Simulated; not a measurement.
W₂NS₂:
```yaml
crystal:
  lattice:
    - [3.02387, 0.00000, 0.00000]
    - [-1.51193, 2.61875, 0.00000]
    - [0.00000, 0.00000, 39.00000]
  atoms:
    - { symbol: S, position: [0.33333, 0.66667, 0.42144] }
    - { symbol: W, position: [0.66667, 0.33333, 0.46295] }
    - { symbol: N, position: [0.00000, 0.00000, 0.50401] }
    - { symbol: W, position: [0.33333, 0.66667, 0.53669] }
    - { symbol: S, position: [0.00000, 0.00000, 0.57856] }
```
The layer is periodic in x and y and isolated along z.

Relaxed with PBE. Special points in fractions of this cell's reciprocal vectors: Γ (0.000, 0.000, 0.000); M (0.500, 0.000, 0.000); K (0.333, 0.333, 0.000).

List the band energies nearest the Fermi level at these points for the unnamed program at the PBE with spin–orbit coupling level (PAW).

In eV from the Fermi level; about four levels below and three above (degenerate sets whole), none deeper than 8.9 eV; points with the same levels are listed once.

```
k                    below                above
-  -----------------------  -------------------
Γ  -0.15 -0.15 -0.15 -0.15  1.18 1.18 1.20 1.20
M  -2.44 -2.44 -1.87 -1.87  1.66 1.66 2.05 2.05
K  -1.76 -1.37 -0.27 -0.19       0.04 0.35 0.97
```

Space group P3m1 (M2XT2 MXene (mixed sites)-type). The layer was typed in or built on a layer type; whether it exists free-standing was not checked. The PBE relaxation kept the symmetry of its start. In PBE without spin–orbit coupling this symmetric structure is dynamically unstable (imaginary phonons at Γ). The workflow began spin-polarised and lost its moments.

Potentials: the later of the program's two PAW sets.
